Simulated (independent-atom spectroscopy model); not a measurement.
Model calculation of the angle-resolved photoelectron peak ratio of a uniform film on a substrate, with effective attenuation lengths from TPP-2M inelastic mean free paths (nominal band gaps) corrected for elastic scattering by the single-scattering albedo, Dirac-Hartree-Slater cross sections, magic-angle geometry in the dipole approximation. Angles are from the surface normal. Film Nb₂O₅ (4.13 g/cm³) on Si (2.33 g/cm³), photon energy 1486.7 eV, peaks O 1s (film) and Si 2s (substrate).

Attenuation lengths: 1.73 nm for the film peak in the film, 2.30 nm for the substrate peak in the film and 2.75 nm in the substrate.

Q: The model is R = R∞·[1 − exp(−d/(L_f cos θ))]/exp(−d/(L_s cos θ)), with L_f and L_s the lengths of the film and substrate peaks in the film, and R∞ = 1.796 the ratio of the two bulk signals. How thick is the film?

| emission angle (°) | film/substrate ratio |
| --- | --- |
| 0 | 27.2 |
| 10 | 28.4 |
| 20 | 32.6 |
| 30 | 42.0 |
| 40 | 63.9 |
| 45 | 86.4 |
| 50 | 128 |
| 55 | 214 |

A: d = 6.3 nm. At normal emission 1 − exp(−d/L_f) = 0.974 and exp(−d/L_s) = 0.0644, which gives R ≈ 27.2.
